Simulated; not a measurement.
The relaxed structure here is a generated cell of MoRu: the first start was made by placing the elements on the sites of a structure type, and the end was not matched to a known phase here, so it may be hypothetical.

A relaxed structure of MoRu. Space group Pnma (No. 62). The numbers are results of PBE (plane waves to 420 eV, PAW, scalar-relativistic), not measurements.

```cif
data_Mo4Ru4
_chemical_formula_sum 'Mo4 Ru4'
_space_group_name_H-M_alt 'P 1'
_space_group_IT_number 1
_cell_length_a 9.91068
_cell_length_b 2.76298
_cell_length_c 4.53298
_cell_angle_alpha 90.000
_cell_angle_beta 90.000
_cell_angle_gamma 90.000
loop_
_space_group_symop_operation_xyz
  'x, y, z'
loop_
_atom_site_label
_atom_site_type_symbol
_atom_site_fract_x
_atom_site_fract_y
_atom_site_fract_z
_atom_site_occupancy
Mo1 Mo 0.84463 0.75000 0.88319 1
Mo2 Mo 0.34463 0.75000 0.61681 1
Mo3 Mo 0.15537 0.25000 0.11681 1
Mo4 Mo 0.65537 0.25000 0.38319 1
Ru1 Ru 0.59935 0.75000 0.87171 1
Ru2 Ru 0.09935 0.75000 0.62829 1
Ru3 Ru 0.40065 0.25000 0.12829 1
Ru4 Ru 0.90065 0.25000 0.37171 1
```

Volume per atom: 15.52 Å³
Band gap: no gap (metallic)
Density of states at the Fermi level: about 1.1 states/eV/atom (0.05 eV Fermi–Dirac broadening, 5×17×10 k-mesh)
Shortest distances: Mo–Ru 2.43 Å; Ru–Ru 2.67 Å; Mo–Mo 2.76 Å
k-mesh: 5×17×10

Band energies at high-symmetry points (eV from the Fermi level; labels of this space group; no spin-orbit coupling), from −5 eV up to 1.6 eV:

| point | energies |
|---|---|
| Γ | -4.88 -4.71 -4.35 -4.23 -4.10 -3.57 -3.39 -2.90 -2.45 -2.40 -2.29 -2.19 -2.04 -1.92 -1.50 -1.47 -1.27 -1.26 -1.02 -1.00 -0.83 -0.75 -0.57 -0.50 -0.24 -0.22 -0.10 0.58 1.31 1.50 |
| X | -4.93 -4.93 -4.79 -4.79 -4.08 -4.08 -3.53 -3.53 -3.02 -3.02 -2.24 -2.24 -1.69 -1.69 -1.67 -1.67 -1.43 -1.43 -1.19 -1.19 -0.95 -0.95 -0.70 -0.70 -0.04 -0.04 0.09 0.09 0.98 0.98 1.21 1.21 |
| S | -4.93 -4.93 -4.93 -4.93 -4.29 -4.29 -4.29 -4.29 -3.74 -3.74 -3.74 -3.74 -3.20 -3.20 -3.20 -3.20 -2.15 -2.15 -2.15 -2.15 -1.35 -1.35 -1.35 -1.35 0.19 0.19 0.19 0.19 1.09 1.09 1.09 1.09 1.54 1.54 1.54 1.54 |
| Y | -4.74 -4.74 -4.30 -4.30 -4.10 -4.10 -3.90 -3.90 -3.70 -3.70 -3.35 -3.35 -3.12 -3.12 -2.04 -2.04 -2.01 -2.01 -1.61 -1.61 -0.84 -0.84 -0.44 -0.44 0.37 0.37 1.03 1.03 1.04 1.04 1.26 1.26 |
| Z | -4.81 -4.81 -4.44 -4.44 -4.20 -4.20 -3.23 -3.23 -2.86 -2.86 -2.57 -2.57 -2.07 -2.07 -1.90 -1.90 -1.54 -1.54 -1.33 -1.33 -1.06 -1.06 -0.38 -0.38 -0.27 -0.27 -0.24 -0.24 0.58 0.58 1.13 1.13 |
| U | -4.81 -4.81 -4.59 -4.59 -4.24 -4.24 -3.25 -3.25 -3.12 -3.12 -2.30 -2.30 -2.07 -2.07 -1.99 -1.99 -1.85 -1.85 -1.16 -1.16 -0.52 -0.52 -0.43 -0.43 -0.33 -0.33 -0.29 -0.29 0.61 0.61 1.20 1.20 |
| R | -4.93 -4.93 -4.93 -4.93 -4.15 -4.15 -4.15 -4.15 -2.83 -2.83 -2.83 -2.83 -1.90 -1.90 -1.90 -1.90 -0.86 -0.86 -0.86 -0.86 0.64 0.64 0.64 0.64 1.24 1.24 1.24 1.24 |
| T | -4.96 -4.96 -4.23 -4.23 -4.02 -4.02 -4.02 -4.02 -3.47 -3.47 -2.89 -2.89 -2.00 -2.00 -1.37 -1.37 -1.25 -1.25 -0.61 -0.61 0.07 0.07 0.98 0.98 1.12 1.12 |

No spin polarisation in the result.

The run could not lower the symmetry of its start; a shaken copy of this end point relaxes with PBE to Pmn2₁ (No. 31), 0.25 eV/atom lower.
